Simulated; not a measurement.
NbSiO:
Space group P4/nmm, origin choice 1 (No. 129); a = 3.267 Å, b = 3.267 Å, c = 6.894 Å, α = 90.00°, β = 90.00°, γ = 90.00°

| atom | site | symmetry | x | y | z |
|---|---|---|---|---|---|
| Nb | 2c | 4mm | 0.5000 | 0.0000 | 0.2990 |
| Si | 2a | -4m2 | 0.0000 | 0.0000 | 0.0000 |
| O | 2c | 4mm | 0.0000 | 0.5000 | 0.3904 |

Relaxed with r²SCAN.

Task: Which orbitals make up the states near the Fermi level in r²SCAN in a plane-wave PAW code?

Result: Within 0.5 eV of the Fermi level: Nb 4d 77 %, O 2p 8 %, Si 3p 5 %, outside the projected shells 5 %. Projections are on Löwdin-orthogonalised atomic valence shells; empty p or d shells of many metals are not among them.

Task: Tabulate the density of states.

Result: States/eV per cell of 6 atoms, in 0.25 eV bins, energy from the Fermi level.

```tsv
E (eV)	total	Nb 4d	O 2p	Si 3p
-7.85	2.02	0.45	0.92	0.35
-7.60	6.28	1.32	3.62	0.68
-7.35	3.89	0.77	2.36	0.31
-7.10	2.63	0.53	1.51	0.28
-6.85	2.35	0.44	1.27	0.33
-6.60	2.92	0.55	1.56	0.45
-6.35	6.61	1.43	4.25	0.48
-6.10	5.78	1.25	3.83	0.35
-5.85	4.69	0.91	2.99	0.51
-5.60	4.80	0.78	3.12	0.61
-5.35	3.83	0.50	2.53	0.57
-5.10	3.40	0.42	2.24	0.53
-4.85	3.34	0.40	2.27	0.47
-4.60	1.77	0.29	0.87	0.46
-4.35	1.53	0.32	0.50	0.56
-4.10	1.54	0.39	0.31	0.67
-3.85	1.75	0.48	0.32	0.79
-3.60	2.50	0.77	0.40	1.15
-3.35	4.22	1.61	0.61	1.78
-3.10	4.46	1.90	0.72	1.64
-2.85	3.83	1.56	0.75	1.35
-2.60	2.24	1.14	0.27	0.72
-2.35	1.17	0.59	0.11	0.39
-2.10	0.80	0.43	0.06	0.25
-1.85	0.82	0.47	0.06	0.23
-1.60	0.84	0.51	0.07	0.21
-1.35	1.01	0.65	0.09	0.21
-1.10	1.01	0.67	0.09	0.18
-0.85	0.82	0.59	0.08	0.11
-0.60	2.10	1.57	0.20	0.19
-0.35	1.75	1.31	0.18	0.12
-0.10	3.85	3.13	0.31	0.17
0.15	2.39	1.82	0.22	0.11
0.40	3.03	2.24	0.21	0.17
0.65	2.69	1.95	0.20	0.16
0.90	3.28	2.34	0.24	0.19
1.15	4.42	3.19	0.33	0.28
1.40	4.24	3.07	0.37	0.32
1.65	4.37	3.19	0.39	0.37
1.90	3.33	2.36	0.31	0.26
2.15	6.33	4.36	0.44	0.48
2.40	4.98	3.25	0.43	0.60
2.65	4.81	3.17	0.56	0.58
2.90	5.09	3.33	0.66	0.57
3.15	3.64	2.37	0.48	0.36
3.40	3.28	1.99	0.44	0.40
3.65	2.52	1.38	0.31	0.42
3.90	2.53	1.18	0.26	0.57
4.15	2.17	0.84	0.18	0.56
4.40	2.06	0.69	0.14	0.58
4.65	1.99	0.55	0.11	0.54
```

The start of the workflow was typed in or built on a structure type; neither database checked (COD, Materials Project) lists it. Whether it is the stable phase at ambient conditions was not checked. Symmetry was held in the r²SCAN relaxation; whether a distortion lowers the energy is not shown. The workflow began spin-polarised and lost its moments. Scalar-relativistic: spin–orbit coupling is off unless named, which matters more the heavier the elements.

Potentials: the earlier of the program's two PAW sets. The files were generated under PBE; for other functionals the program regenerates the frozen cores, and for LDA and PBEsol the local potential too.
